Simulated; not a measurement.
Mo2CO2:
```xyz
5
Lattice="3.0937 0.0000 0.0000 -1.5469 2.6792 0.0000 0.0000 0.0000 35.0000" Properties=species:S:1:pos:R:3 pbc="T T F"
O      0.0000     1.7861    15.2662
Mo     1.5469     0.8931    16.3835
C      0.0000     0.0000    17.5000
Mo     0.0000     1.7861    18.6165
O      1.5469     0.8931    19.7338
```
Free-standing layer in the xy plane with vacuum along z and no interaction between images.

Relaxed with PBE.

Problem. Decompose the optical modes at Γ and say which are infrared and Raman allowed.

Solution. Point group -3m: 2A1g + 2A2u + 2Eg + 2Eu. Infrared: A2u, Eu. Raman: A1g, Eg.

Problem. Assign frequencies (DFPT, PBE in a plane-wave PAW code).

Solution. Eg 150, A1g 256, Eu 302, Eg 332, A2u 514, A1g 525, A2u 622, Eu 731 cm⁻¹.

Space group P-3m1 (M2XT2 MXene (fcc sites)-type). The layer was typed in or built on a layer type; whether it exists free-standing was not checked. The cell was relaxed with PBE under the symmetry of its start; whether a distortion lowers the energy is not shown. The run is not spin-polarised. No Hubbard U is applied. As this level gives no gap, phonon frequencies hold no LO–TO term and depend on the k-mesh and smearing (Fermi–Dirac, 0.1 eV here).

Potentials: the later of the program's two PAW sets.
